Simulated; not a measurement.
Consider the following.

Cu3N:
```yaml
crystal:
  lattice:
    - [3.81896, 0.00000, 0.00000]
    - [0.00000, 3.81896, 0.00000]
    - [0.00000, 0.00000, 3.81896]
  atoms:
    - { symbol: N, position: [0.00000, 0.00000, 0.00000] }
    - { symbol: Cu, position: [0.50000, 0.00000, 0.00000] }
    - { symbol: Cu, position: [0.00000, 0.00000, 0.50000] }
    - { symbol: Cu, position: [0.00000, 0.50000, 0.00000] }
```

This is the HSE06-relaxed structure.

Problem. All from HSE06 in a plane-wave PAW code, unless another level is named. Predict the Bader charges.

Solution. N -1.37, Cu +0.46 e.

Space group Pm-3m. The cell keeps a stress of up to 0.2 GPa. The cell was relaxed with HSE06 under the symmetry of its start. No spin polarisation was allowed. The volume moved by 25 % from the initial guess, mostly in a PBEsol pre-relaxation.

Potentials: the later of the program's two PAW sets.
